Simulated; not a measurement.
HfCo7:
```yaml
crystal:
  lattice:
    - [5.03955, 0.00000, 0.00000]
    - [0.00000, 5.03955, 0.00000]
    - [0.00000, 0.00000, 3.49305]
  atoms:
    - { symbol: Hf, position: [0.50000, 0.50000, 0.50000] }
    - { symbol: Co, position: [0.00000, 0.00000, 0.50000] }
    - { symbol: Co, position: [0.23033, 0.23033, 0.00000] }
    - { symbol: Co, position: [0.76967, 0.76967, 0.00000] }
    - { symbol: Co, position: [0.76967, 0.23033, 0.00000] }
    - { symbol: Co, position: [0.23033, 0.76967, 0.00000] }
    - { symbol: Co, position: [0.00000, 0.50000, 0.50000] }
    - { symbol: Co, position: [0.50000, 0.00000, 0.50000] }
```

Relaxed with PBEsol. Special points in fractions of this cell's reciprocal vectors: Γ (0.000, 0.000, 0.000); X (0.000, 0.500, 0.000); M (0.500, 0.500, 0.000); Z (0.000, 0.000, 0.500); R (0.000, 0.500, 0.500); A (0.500, 0.500, 0.500).

List the band energies nearest the Fermi level at these points for plane-wave PAW PBEsol with spin–orbit coupling.

In eV from the Fermi level; about four levels below and three above (degenerate sets whole), none deeper than 8.9 eV; points with the same levels are listed once.

| k | below | above |
|---|---|---|
| Γ | -0.32 -0.32 -0.09 -0.09 | 0.01 0.01 0.04 0.04 |
| X | -0.25 -0.25 0.00 0.00 | 0.12 0.12 0.19 0.19 |
| M | -0.04 -0.04 0.00 0.00 | 0.53 0.53 0.54 0.54 |
| Z | -0.03 -0.03 -0.01 -0.01 | 0.15 0.15 0.21 0.21 |
| R | -0.72 -0.72 -0.10 -0.10 | 0.04 0.04 0.15 0.15 |
| A | -0.47 -0.47 -0.08 -0.08 | 0.19 0.19 0.20 0.20 |

Space group P4/mmm. The first step of the workflow began from a Materials Project structure, measured or hypothetical; the Crystallography Open Database copy checked does not list it. Whether it is the stable phase at ambient conditions was not checked. Symmetry was held in the PBEsol relaxation; whether a distortion lowers the energy is not shown. No spin polarisation was allowed, so these are the levels of a non-magnetic state. So cobalt-rich a metal is likely to be ferromagnetic, with exchange-split bands; a magnetic state was not tried here.

Potentials: the later of the program's two PAW sets.
